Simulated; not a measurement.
Input:

Input:
```yaml
crystal:
  lattice:
    - [4.8442604349, 0.0, 0.0]
    - [0.0, 4.8442604349, 0.0]
    - [0.0, 0.0, 4.8442604349]
  atoms:
    - { symbol: Ca, position: [0.5, 0.0, 0.5] }
    - { symbol: Ca, position: [0.0, 0.5, 0.5] }
    - { symbol: Ca, position: [0.5, 0.5, 0.0] }
    - { symbol: Bi, position: [0.0, 0.0, 0.0] }
    - { symbol: N, position: [0.5, 0.5, 0.5] }
kpoints:
  mp_grid: { grid: [6, 6, 6] }
hamiltonian:
  xc: pbesol
  pseudopotentials: { kind: paw }
scf:
  occupations: { method: fixed }
dielectric: {}
```

Output (shortened):

```
Pseudopotential: Ca, paw, valence charge 10
Pseudopotential: Bi, paw, valence charge 15
Pseudopotential: N, paw, valence charge 5
Functional definition: PBEsol
Crystal: 5 atoms, lattice volume = 113.680 Å³
Basis set: ecut = 420 eV, 2205 PW (Γ), exchange–correlation on 72×72×72 points (8 copies of the dense FFT grid, shifted against one another)
Bands: 30, of which v1, the nominal top of the filled ones, is band 25 counted from 1 (24 counted from 0)
Symmetry: 48 space group operations
k-points: 40 of 216 (irreducible under 8 space group operations, time reversal used)
SCF iter   1: F=—  HF=-18007.236372 eV  |F-HF|=—  |Δ(HF+E_count)|=         —  Δρ=6.81e-3  dr2=6.40e-2  ethr=1.77e-3  ⟨swp⟩=4.7  Hψ=4381  notcnv=0  defer=90
preconditioner: auto → Resta (q_TF=auto, 2.379 Å⁻¹)
SCF iter   2: F=—  HF=-18007.226274 eV  |F-HF|=—  |Δ(HF+E_count)|=   1.01e-2  Δρ=3.53e-3  dr2=1.68e-2  ethr=1.28e-4  ⟨swp⟩=2.2  Hψ=1948  notcnv=0  defer=111
SCF iter   3: F=—  HF=-18007.223154 eV  |F-HF|=—  |Δ(HF+E_count)|=   3.12e-3  Δρ=9.97e-4  dr2=1.24e-3  ethr=3.36e-5  ⟨swp⟩=2.1  Hψ=1575  notcnv=0  defer=113
SCF iter   4: F=—  HF=-18007.222895 eV  |F-HF|=—  |Δ(HF+E_count)|=   2.60e-4  Δρ=2.26e-4  dr2=4.58e-5  ethr=2.47e-6  ⟨swp⟩=3.0  Hψ=2247  notcnv=0  defer=113
SCF iter   5: F=—  HF=-18007.222903 eV  |F-HF|=—  |Δ(HF+E_count)|=   8.38e-6  Δρ=5.06e-5  dr2=3.85e-6  ethr=9.15e-8  ⟨swp⟩=2.1  Hψ=1437  notcnv=0  defer=55
SCF iter   6: F=—  HF=-18007.222916 eV  |F-HF|=—  |Δ(HF+E_count)|=   1.32e-5  Δρ=8.89e-6  dr2=9.18e-8  ethr=7.70e-9  ⟨swp⟩=2.0  Hψ=1504  notcnv=0  defer=48
SCF iter   7: F=—  HF=-18007.222916 eV  |F-HF|=—  |Δ(HF+E_count)|=   3.49e-9  Δρ=3.33e-6  dr2=1.06e-8  ethr=1.84e-10  ⟨swp⟩=2.0  Hψ=2033  notcnv=0  defer=48
SCF iter   8: F=—  HF=-18007.222916 eV  |F-HF|=—  |Δ(HF+E_count)|=   2.87e-9  Δρ=3.37e-7  dr2=1.10e-10  ethr=2.13e-11  ⟨swp⟩=2.0  Hψ=1467  notcnv=0  defer=48
SCF iter   9: F=-18007.222916 eV  HF=-18007.222916 eV  |F-HF|=7.28e-12  |Δ(HF+E_count)|=  1.46e-11  Δρ=5.24e-8  dr2=4.01e-12  ethr=1.00e-12  ⟨swp⟩=9.7  Hψ=5028  notcnv=0
SCF 1 converged in 9 iterations: F = -18007.222916 eV  dr2 = 4.01e-12
NSCF: frozen V_eff on 4 k-points
DFPT response loops at Γ: preconditioner auto → Resta (q_TF=auto, 2.379 Å⁻¹)  ε∞=13.9 (no band partly filled) …
── the response to a field inside a basis, on 10×10×10 k-points: an SCF that follows is theirs, and a resumed run solves both again ──
Crystal: 5 atoms, lattice volume = 113.680 Å³
Bands: 26, of which v1, the nominal top of the filled ones, is band 25 counted from 1 (24 counted from 0)
k-points: 35
SCF iter   1: F=—  HF=-18007.217902 eV  |F-HF|=—  |Δ(HF+E_count)|=         —  Δρ=1.85e-4  dr2=5.70e-5  ethr=1.00e-1
preconditioner: auto → Resta (q_TF=auto, 2.379 Å⁻¹)
SCF iter   2: F=—  HF=-18007.217895 eV  |F-HF|=—  |Δ(HF+E_count)|=   6.61e-6  Δρ=9.64e-5  dr2=1.37e-5  ethr=1.14e-7
SCF iter   3: F=—  HF=-18007.217895 eV  |F-HF|=—  |Δ(HF+E_count)|=   4.96e-8  Δρ=3.74e-5  dr2=1.84e-6  ethr=2.73e-8
SCF iter   4: F=—  HF=-18007.217895 eV  |F-HF|=—  |Δ(HF+E_count)|=   6.13e-8  Δρ=2.28e-5  dr2=7.79e-7  ethr=3.67e-9
SCF iter   5: F=-18007.217895 eV  HF=-18007.217895 eV  |F-HF|=9.67e-9  |Δ(HF+E_count)|=   1.09e-7  Δρ=4.73e-6  dr2=3.15e-8  ethr=1.56e-9
SCF 1 converged in 5 iterations: F = -18007.217895 eV  dr2 = 3.15e-8
DFPT response loops at Γ: preconditioner auto → Resta (q_TF=auto, 2.379 Å⁻¹)  ε∞=12.8 (no band partly filled) …
SCF converged after 9 iterations
Free energy (F): -18007.222916 eV
Harris-Foulkes:  -18007.222916 eV  (|F-HF|=7.28e-12)
Internal energy: -18007.222916 eV  (E = F + TS)
E sigma→0 (E₀):  -18007.222916 eV
Fermi energy:    9.365231 eV
--- Per-component energies (eV) ---
  E_band       = -445.100315
  E_kinetic    = 1271.377308
  E_local      = -3672.702472  (includes V_loc(G=0)·N_el)
  E_nonlocal   = 798.958337
  E_hartree    = 1196.214020
  E_xc         = -619.016548
  E_vxc        = -733.820638  (∫ρ·V_xc dr)
  E_paw        = -13142.977988  (= ΣΔE_a)
  E_vpaw       = -501.340437  (= ΣTr[D̂ρ^β])
  E_aug_tail   = -0.000404  (compensation charges beyond the density's cutoff)
  E_ewald      = -3839.549402
  E_core_change = 0.474234  (= ΣΔE_core)
  E_smearing   =  0.000000  (= −TS)
  E_closure    = 0.000000  (closes the sum)
  Σ components = -18007.222916   (vs F -18007.222916, Δ=0.00e0)
  [band-id]    e_kinetic+e_local+e_nonlocal+2·e_hartree+e_vxc+e_vpaw+e_augmentation_tail = -445.100266   (vs E_band -445.100315, Δ=4.86e-5)
--- Band table (eV; the first three rows and the last of 40) ---
  k-point 0: bands = ["-30.9069", "-30.8227", "-30.8227", "-12.5419", "-12.5419", "-12.5419", "-12.5367", "-12.5367", "-12.2264", "-12.2264", "-12.2264", "-12.0602", "-12.0602", "-12.0602", "-11.7569", "-11.7569", "-11.7569", "-3.0077", "-1.2084", "7.8289", …
  k-point 1: bands = ["-30.9019", "-30.8276", "-30.8226", "-12.5545", "-12.5545", "-12.5440", "-12.5419", "-12.5356", "-12.2128", "-12.2046", "-12.2046", "-12.0601", "-12.0601", "-12.0544", "-11.7896", "-11.7658", "-11.7658", "-2.9170", "-1.1510", "7.2120", …
  k-point 2: bands = ["-30.8889", "-30.8403", "-30.8225", "-12.5768", "-12.5768", "-12.5582", "-12.5418", "-12.5333", "-12.1770", "-12.1543", "-12.1543", "-12.0688", "-12.0688", "-12.0434", "-11.8632", "-11.7839", "-11.7839", "-2.7272", "-1.0317", "6.3142", …
  k-point 39: bands = ["-30.8498", "-30.8498", "-30.8498", "-12.5432", "-12.5432", "-12.5432", "-12.5291", "-12.5291", "-12.3553", "-12.2654", "-12.2654", "-12.2654", "-11.9409", "-11.9409", "-11.9409", "-11.6608", "-11.6608", "-1.9582", "-0.8310", "6.5310", …
--- Dielectric response (ions clamped): 3 representative field directions + reference, inside a basis on a mesh of 1000 k-points (Σ response iterations 12) ---
  ε∞ (high-frequency dielectric tensor):
       13.185777     0.000000     0.000000
        0.000000    13.185777     0.000000
        0.000000     0.000000    13.185777
  Born effective charges Z* (e; rows j = field, columns β = displacement):
    site 0:
         2.53263    0.00000    0.00000
         0.00000    2.41339    0.00000
         0.00000    0.00000    2.53263
    site 1:
         2.41339    0.00000    0.00000
         0.00000    2.53263    0.00000
         0.00000    0.00000    2.53263
    site 2:
         2.53263    0.00000    0.00000
         0.00000    2.53263    0.00000
         0.00000    0.00000    2.41339
    site 3:
        -3.16388    0.00000    0.00000
         0.00000   -3.16388    0.00000
         0.00000    0.00000   -3.16388
    site 4:
        -4.31477    0.00000    0.00000
         0.00000   -4.31477    0.00000
         0.00000    0.00000   -4.31477
  Z* charge neutrality: 5.634e-4 e pre-enforcement
  solved inside a basis spanned on kpoints, on 10×10×10 k-points transformed towards the longest dipole …
```

Cost: very roughly 80 core-seconds on shared cores.

Space group Pm-3m (anti-perovskite). The first step of the workflow began from a Materials Project structure, measured or hypothetical; the Crystallography Open Database files this formula in space group No. 221, but the cells were not matched. Its standing as an ambient phase is unchecked. The cell was relaxed with PBEsol under the symmetry of its start; its stability against distortions is not shown here. Spin–orbit coupling is left out wherever it is not named.

Potentials: the later of the program's two PAW sets.

The program is a plane-wave DFT code.
